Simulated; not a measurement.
A starting guess for PbSe:

```
CELL_PARAMETERS angstrom
      3.63904     0.00000     0.00000
      0.00000     3.63904     0.00000
      0.00000     0.00000     3.63904
ATOMIC_POSITIONS crystal
  Pb 0.00000 0.00000 0.00000
  Se 0.50000 0.50000 0.50000
```

### Question
What pressure does PBEsol (plane waves, PAW) find here?

### Answer
3.5 GPa.

### Question
Cell and atoms are relaxed under the start's symmetry. What changes?

### Answer
The volume grows by 5.3 % and the energy changes by -13 meV/atom; space group Pm-3m. Structure at the end of this first relaxation, on a coarse k-mesh:
```
CELL_PARAMETERS angstrom
      3.70250     0.00000     0.00000
      0.00000     3.70250     0.00000
      0.00000     0.00000     3.70250
ATOMIC_POSITIONS crystal
  Pb 0.00000 0.00000 0.00000
  Se 0.50000 0.50000 0.50000
```

The cell is a constructed one: a structure type filled with these elements; the Crystallography Open Database copy checked does not list it. It is not the phase usual at ambient conditions (space group No. 225). The cell was relaxed with PBEsol (later HSE06) under the symmetry of its start; whether a distortion lowers the energy is not shown. Scalar-relativistic: spin–orbit coupling is off unless named, which matters more the heavier the elements.

Potentials: the later of the program's two PAW sets.
